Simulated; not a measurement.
CuI:
```xyz
2
Lattice="3.5393 0.0000 0.0000 0.0000 3.5393 0.0000 0.0000 0.0000 3.5393" Properties=species:S:1:pos:R:3 pbc="T T T"
Cu     0.0000     0.0000     0.0000
I      1.7696     1.7696     1.7696
```

Relaxed with PBEsol. Special points in fractions of this cell's reciprocal vectors: Γ (0.000, 0.000, 0.000); X (0.000, 0.500, 0.000); M (0.500, 0.500, 0.000); R (0.500, 0.500, 0.500).

Q: List the band energies nearest the Fermi level at these points for DFT-PBEsol with PAW potentials.

A: In eV from the Fermi level; about four levels below and three above (degenerate sets whole), none deeper than 8.9 eV; … stands for higher levels left out; points with the same levels are listed once.

```csv
k,below,above
Γ,-1.71 -1.71 -1.71 -0.20,5.35 5.35 …
X,-2.57 -2.57 -2.15 -1.75 -1.58,0.18 0.18 3.55
M,-1.77 -1.59 -0.54 -0.12,7.50 7.50 7.85
R,-1.58 -1.58 -0.78 -0.78 -0.78,1.40 1.40 1.40
```

Space group Pm-3m (CsCl type). The start of the workflow was typed in or built on a structure type; neither database checked (COD, Materials Project) lists it. It is not the phase usual at ambient conditions (space group No. 216). The PBEsol relaxation kept the symmetry of its start. At this level the phase is dynamically unstable (imaginary phonons). The workflow began spin-polarised and lost its moments. Its formation energy is positive at this level, so the cell may be metastable or incomplete. Spin–orbit coupling is left out wherever it is not named.

Potentials: the earlier of the program's two PAW sets. The files were generated under PBE; for other functionals the program regenerates the frozen cores, and for LDA and PBEsol the local potential too.
